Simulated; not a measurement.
MgH2 (rutile), relaxed and computed with several functionals (plane waves, PAW). Much of their spread follows the volume that each gives.

```json
[
 {"functional": "LDA", "V (Å³/atom)": "9.72", "B₀ by P(V) fit (GPa)": "?"},
 {"functional": "PBE", "V (Å³/atom)": "10.25", "B₀ by P(V) fit (GPa)": "48.4"},
 {"functional": "PBEsol", "V (Å³/atom)": "10.05", "B₀ by P(V) fit (GPa)": "50.0"},
 {"functional": "HSE06", "V (Å³/atom)": "10.06", "B₀ by P(V) fit (GPa)": "51.1"},
 {"functional": "r²SCAN", "V (Å³/atom)": "10.04", "B₀ by P(V) fit (GPa)": "51.5"}
]
```

Question: Fit a straight line to ln B₀ against ln V and predict the withheld value.

Answer: Least squares on the 4 shown rows: ln B₀ = -2.53 × ln V + (9.767), with a scatter of 1 %. For LDA this gives 55.3. The run itself gave 53.0. That is a miss larger than the scatter, but LDA's volume lies well below those fitted, and the slope rests on PBE against three functionals with nearly equal volumes. So the extrapolation is loose, and the miss alone doesn't show that LDA departs from the trend.

All cells were relaxed under the symmetry of their starts (and spin orders); stability against distortions was not tested throughout.

Potentials: the later of the program's two PAW sets.

The program is a plane-wave DFT code.
